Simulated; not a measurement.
Here is an unrelaxed guess for In2Se.

```cif
data_structure
_symmetry_space_group_name_H-M 'P-6m2'
_symmetry_Int_Tables_number 187
_cell_length_a 2.8407
_cell_length_b 2.8407
_cell_length_c 15.1250
_cell_angle_alpha 90.000
_cell_angle_beta 90.000
_cell_angle_gamma 120.000
_cell_volume 105.70
loop_
_atom_site_label
_atom_site_type_symbol
_atom_site_symmetry_multiplicity
_atom_site_Wyckoff_symbol
_atom_site_fract_x
_atom_site_fract_y
_atom_site_fract_z
_atom_site_occupancy
In1 In 2 h 0.33333 0.66667 0.90800 1
Se1 Se 1 a 0.00000 0.00000 0.00000 1
```

Computed with DFT PBE, scalar-relativistic, plane waves, PAW. Settings: cutoff 420 eV, Γ-centred mesh 6×6×1 on the computed 3-atom cell, Gaussian smearing of 0.10 eV; no spin polarisation.

The zero of energy is the elements' standard structures at the same level; no fitted shifts are applied.

Question: Estimate its pressure, forces and energy as it stands.

Answer: The pressure is 87.6 GPa (the mean over three directions, positive in compression), the largest force is 22.01 eV/Å, and the energy is +5.93 eV/atom against the elements. The shortest distance is 2.15 Å, so close that the PAW spheres overlap strongly and these values are rough.

Question: How much does it gain on relaxing, and where does it end?

Answer: Relaxing gains about 6.2 eV/atom in 28 ionic steps and ends at −0.232 eV/atom on the finer mesh. The symmetry stays P-6m2 (No. 187). The volume per atom grows by 54.2 %, from 35.2 to 54.3 Å³. The shortest distance goes from 2.15 Å (In–Se) to 2.98 Å (In–Se). The ratio c/a of the conventional cell changes by a factor of 0.55. Conventional cell: a = 4.006 Å, c = 11.728 Å. In is surrounded by 3 Se at 2.98 Å; Se has 6 In at 2.98 Å.

The last run used a 12×12×4 mesh (in the run's order of axes) for its 3-atom cell and Gaussian smearing of 0.02 eV. No dispersion correction is applied, so the spacing and binding between layers, chains or molecules are poorly described. The reference form of Se is held partly by dispersion forces, which this level lacks. The relaxation can't lower the symmetry of the start. Symmetry constrained the relaxation, so the result can be a saddle point.

Wall-clock times with 3 atoms in the input, where recorded: PBE single point, 2 s; PBE cell relaxation (3 runs), 9.4 to 92 s each. They ran on one thread of Arm Neoverse V2. Launch command: `dft run input.yaml --threads 1 --pin off --max-ram 2048MiB --backend cpu --events-out ev --progress --plain --runs-dir out`. This isn't a like-for-like benchmark. The hosts were shared, so the times are rough. The program was a development build.
